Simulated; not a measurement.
Phonons of hypothetical Se (diamond) at Γ, L = (0.5, 0.0, 0.0), X = (0.5, 0.5, 0.0).

hypothetical Se (diamond)

```xyz
2
Lattice="0.0000 3.1114 3.1114 3.1114 0.0000 3.1114 3.1114 3.1114 0.0000" Properties=species:S:1:pos:R:3 pbc="T T T"
Se     1.5557     1.5557     1.5557
Se     0.0000     0.0000     0.0000
```

Computed with PBEsol (plane waves to 420 eV, PAW, scalar-relativistic). Harmonic phonons by density-functional perturbation theory on a 14×14×14 k mesh, in cm⁻¹ and rounded to 5; i marks imaginary ones, q is in fractions of the reciprocal vectors of the cell shown, and the three acoustic modes at Γ are left out. Se was placed on the diamond prototype; in this space group it isn't among the measured cells at hand, so it is a hypothetical phase, unless it forms under other conditions. Se was relaxed with its symmetry unable to fall.

```json
[
 {"q": "Γ", "wavenumbers (cm⁻¹)": "240i (×3)"},
 {"q": "L = (0.5, 0.0, 0.0)", "wavenumbers (cm⁻¹)": "200i (×2), 35i (×2), 55, 100"},
 {"q": "X = (0.5, 0.5, 0.0)", "wavenumbers (cm⁻¹)": "130i (×2), 45i (×2), 90 (×2)"}
]
```

The structure is unstable at this level: the lowest mode is 240i cm⁻¹ at Γ.

Highest mode: 100 cm⁻¹ at L = (0.5, 0.0, 0.0).
